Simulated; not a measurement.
Geometry optimisation: input, command and trajectory.

```yaml
crystal:
  lattice:
    - [7.9619981532, 0.0, 0.0]
    - [-3.9809990766, 6.8952926656, 0.0]
    - [0.0, 0.0, 5.677]
  atoms:
    - { symbol: Hf, position: [0.3333333333, 0.6666666667, 0.0] }
    - { symbol: Hf, position: [0.6666666667, 0.3333333333, 0.5] }
    - { symbol: Hf, position: [0.6666666667, 0.3333333333, 0.0] }
    - { symbol: Hf, position: [0.3333333333, 0.6666666667, 0.5] }
    - { symbol: Hf, position: [0.25, 0.0, 0.25] }
    - { symbol: Hf, position: [0.25, 0.25, 0.75] }
    - { symbol: Hf, position: [0.0, 0.25, 0.25] }
    - { symbol: Hf, position: [0.75, 0.0, 0.75] }
    - { symbol: Hf, position: [0.75, 0.75, 0.25] }
    - { symbol: Hf, position: [0.0, 0.75, 0.75] }
    - { symbol: Ga, position: [0.61, 0.0, 0.25] }
    - { symbol: Ga, position: [0.61, 0.61, 0.75] }
    - { symbol: Ga, position: [0.0, 0.61, 0.25] }
    - { symbol: Ga, position: [0.39, 0.0, 0.75] }
    - { symbol: Ga, position: [0.39, 0.39, 0.25] }
    - { symbol: Ga, position: [0.0, 0.39, 0.75] }
basis:
  ecutwfc: 420
kpoints:
  mp_grid: { grid: [3, 3, 4] }
hamiltonian:
  xc: pbe
scf:
  occupations: { method: gaussian, width: 0.1 }
  lower_state_search: "off"
output:
  forces: true
  stress: true
  eigenvalues: true
relax:
  adjacent_minimum: "off"
  f_tol: 0.04
  max_steps: 70
  cell: { stress_tol: 0.4 }
```

```bash
dft run input.yaml --threads 1 --pin off --max-ram 2560MiB --backend cpu --events-out ev --progress --plain --runs-dir out
```

These are results of DFT PBE, scalar-relativistic, plane waves, PAW, not measurements.

Of 5 frames 4 are shown, positions in Å and forces in eV/Å; the SCF threshold varies from step to step. Steps run on the plane waves of an earlier cell, with a Pulay correction in the pressure. The basis is chosen afresh for the last frame, the zero of the energies, and at times for earlier ones too; energy and pressure step there, also at an unchanged geometry. The mark taken_back stands on steps that the optimiser undid.

```xyz
16
Lattice="7.9620 0.0000 0.0000 -3.9810 6.8953 0.0000 0.0000 0.0000 5.6770" Properties=species:S:1:pos:R:3:forces:R:3 pbc="T T T" step=1 free_energy_over_end_meV_per_atom=9.63 pressure_GPa=2.54
Hf    0.0000    4.5969    0.0000    0.0000    0.0000    0.0000
Hf    3.9810    2.2984    2.8385    0.0000    0.0000    0.0000
Hf    3.9810    2.2984    0.0000    0.0000    0.0000    0.0000
Hf    0.0000    4.5969    2.8385    0.0000    0.0000    0.0000
Hf    1.9905    0.0000    1.4192   -0.5775    0.0000    0.0000
Hf    0.9952    1.7238    4.2577   -0.2887   -0.5001    0.0000
Hf   -0.9952    1.7238    1.4192    0.2887   -0.5001    0.0000
Hf    5.9715    0.0000    4.2577    0.5775    0.0000    0.0000
Hf    2.9857    5.1715    1.4192    0.2887    0.5001    0.0000
Hf   -2.9857    5.1715    4.2577   -0.2887    0.5001    0.0000
Ga    4.8568    0.0000    1.4192   -0.0157    0.0000    0.0000
Ga    2.4284    4.2061    4.2577   -0.0078   -0.0136    0.0000
Ga   -2.4284    4.2061    1.4192    0.0078   -0.0136    0.0000
Ga    3.1052    0.0000    4.2577    0.0157    0.0000    0.0000
Ga    1.5526    2.6892    1.4192    0.0078    0.0136    0.0000
Ga   -1.5526    2.6892    4.2577   -0.0078    0.0136    0.0000
16
Lattice="8.0717 0.0000 0.0000 -4.0358 6.9903 0.0000 0.0000 0.0000 5.7430" Properties=species:S:1:pos:R:3:forces:R:3 pbc="T T T" step=2 free_energy_over_end_meV_per_atom=32.81 pressure_GPa=-2.43 taken_back
Hf    0.0000    4.6602    0.0000    0.0000    0.0000    0.0000
Hf    4.0358    2.3301    2.8715    0.0000    0.0000    0.0000
Hf    4.0358    2.3301    0.0000    0.0000    0.0000    0.0000
Hf    0.0000    4.6602    2.8715    0.0000    0.0000    0.0000
Hf    1.8203    0.0000    1.4357    1.1600    0.0000    0.0000
Hf    0.9101    1.5764    4.3072    0.5800    1.0046    0.0000
Hf   -0.9101    1.5764    1.4357   -0.5800    1.0046    0.0000
Hf    6.2514    0.0000    4.3072   -1.1600    0.0000    0.0000
Hf    3.1257    5.4139    1.4357   -0.5800   -1.0046    0.0000
Hf   -3.1257    5.4139    4.3072    0.5800   -1.0046    0.0000
Ga    4.8879    0.0000    1.4357   -0.1720    0.0000    0.0000
Ga    2.4440    4.2331    4.3072   -0.0860   -0.1490    0.0000
Ga   -2.4440    4.2331    1.4357    0.0860   -0.1490    0.0000
Ga    3.1838    0.0000    4.3072    0.1720    0.0000    0.0000
Ga    1.5919    2.7572    1.4357    0.0860    0.1490    0.0000
Ga   -1.5919    2.7572    4.3072   -0.0860    0.1490    0.0000
16
Lattice="8.0270 0.0000 0.0000 -4.0135 6.9516 0.0000 0.0000 0.0000 5.7009" Properties=species:S:1:pos:R:3:forces:R:3 pbc="T T T" step=3 free_energy_over_end_meV_per_atom=0.36 pressure_GPa=-0.51
Hf    0.0000    4.6344    0.0000    0.0000    0.0000    0.0000
Hf    4.0135    2.3172    2.8504    0.0000    0.0000    0.0000
Hf    4.0135    2.3172    0.0000    0.0000    0.0000    0.0000
Hf    0.0000    4.6344    2.8504    0.0000    0.0000    0.0000
Hf    1.9410    0.0000    1.4252    0.0293    0.0000    0.0000
Hf    0.9705    1.6810    4.2756    0.0147    0.0254    0.0000
Hf   -0.9705    1.6810    1.4252   -0.0147    0.0254    0.0000
Hf    6.0860    0.0000    4.2756   -0.0293    0.0000    0.0000
Hf    3.0430    5.2706    1.4252   -0.0147   -0.0254    0.0000
Hf   -3.0430    5.2706    4.2756    0.0147   -0.0254    0.0000
Ga    4.8829    0.0000    1.4252   -0.0717    0.0000    0.0000
Ga    2.4415    4.2287    4.2756   -0.0359   -0.0621    0.0000
Ga   -2.4415    4.2287    1.4252    0.0359   -0.0621    0.0000
Ga    3.1441    0.0000    4.2756    0.0717    0.0000    0.0000
Ga    1.5720    2.7228    1.4252    0.0359    0.0621    0.0000
Ga   -1.5720    2.7228    4.2756   -0.0359    0.0621    0.0000
16
Lattice="8.0134 0.0000 0.0000 -4.0067 6.9398 0.0000 0.0000 0.0000 5.6936" Properties=species:S:1:pos:R:3:forces:R:3 pbc="T T T" step=5 free_energy_over_end_meV_per_atom=0.00 pressure_GPa=0.03
Hf    0.0000    4.6265    0.0000    0.0000    0.0000    0.0000
Hf    4.0067    2.3133    2.8468    0.0000    0.0000    0.0000
Hf    4.0067    2.3133    0.0000    0.0000    0.0000    0.0000
Hf    0.0000    4.6265    2.8468    0.0000    0.0000    0.0000
Hf    1.9368    0.0000    1.4234    0.0171    0.0000    0.0000
Hf    0.9684    1.6773    4.2702    0.0085    0.0148    0.0000
Hf   -0.9684    1.6773    1.4234   -0.0085    0.0148    0.0000
Hf    6.0766    0.0000    4.2702   -0.0171    0.0000    0.0000
Hf    3.0383    5.2625    1.4234   -0.0085   -0.0148    0.0000
Hf   -3.0383    5.2625    4.2702    0.0085   -0.0148    0.0000
Ga    4.8690    0.0000    1.4234   -0.0315    0.0000    0.0000
Ga    2.4345    4.2167    4.2702   -0.0157   -0.0273    0.0000
Ga   -2.4345    4.2167    1.4234    0.0157   -0.0273    0.0000
Ga    3.1443    0.0000    4.2702    0.0315    0.0000    0.0000
Ga    1.5722    2.7231    1.4234    0.0157    0.0273    0.0000
Ga   -1.5722    2.7231    4.2702   -0.0157    0.0273    0.0000
```

The run took 4.8 min on 1 thread of Arm Neoverse V2, on a shared host, peak memory 0.91 GiB.

The k mesh is coarse. Spin–orbit coupling is left out, which can shift energies with elements as heavy as these.